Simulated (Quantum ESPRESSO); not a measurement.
NaLi(BH4)2, space group P3m1 (No. 156):

```
CELL_PARAMETERS angstrom
      4.39588     0.00000     0.00000
     -2.19794     3.80694     0.00000
      0.00000     0.00000     6.58866
ATOMIC_POSITIONS crystal
  Na 0.33333 0.66667 0.95886
  Li 0.66667 0.33333 0.44352
  B  0.33333 0.66667 0.55078
  B  0.66667 0.33333 0.08570
  H  0.33333 0.66667 0.36661
  H  0.66667 0.33333 0.90011
  H  0.18141 0.36281 0.61316
  H  0.81784 0.18216 0.14830
  H  0.63719 0.81859 0.61316
  H  0.81784 0.63569 0.14830
  H  0.18141 0.81859 0.61316
  H  0.36431 0.18216 0.14830
```
The cell was made here from a computed Materials Project entry: one of 2 Li replaced by Na, cell and atoms relaxed (PBE without dispersion, pw.x of a modified build of Quantum ESPRESSO, symmetry kept). The parent is LiBH4 in P6₃mc; whether this form has been observed was not checked. The swapped cell is a model, not a known phase. Stability against distortions was not tested.

```
site  Wyckoff letter  site symmetry
----  --------------  -------------
Na                 b             3m
Li                 c             3m
B1                 b             3m
B2                 c             3m
H1                 b             3m
H2                 c             3m
H3                 d              m
H4                 d              m
```

Cores are frozen. Against all-electron runs on small test molecules, this scheme's |Vzz| missed by +19 % on B, −3 to +1 % on H.

Q: Where does symmetry force the field gradient to vanish or to be axial, and what does PBE PAW (JTH datasets; density from pw.x of Quantum ESPRESSO, gradients reconstructed from it by a script) give?

A: 
```
site                                by symmetry  Vzz (a.u.)   η_Q
----  -----------------------------------------  ----------  ----
Na    axial, η = 0 (an axis of order 3 or more)  under 0.02     –
Li    axial, η = 0 (an axis of order 3 or more)  under 0.02     –
B1    axial, η = 0 (an axis of order 3 or more)      -0.022  0.00
B2    axial, η = 0 (an axis of order 3 or more)  under 0.02     –
H1    axial, η = 0 (an axis of order 3 or more)       0.194  0.00
H2    axial, η = 0 (an axis of order 3 or more)       0.179  0.00
H3                                    η is free       0.174  0.00
H4                                    η is free       0.174  0.01
```
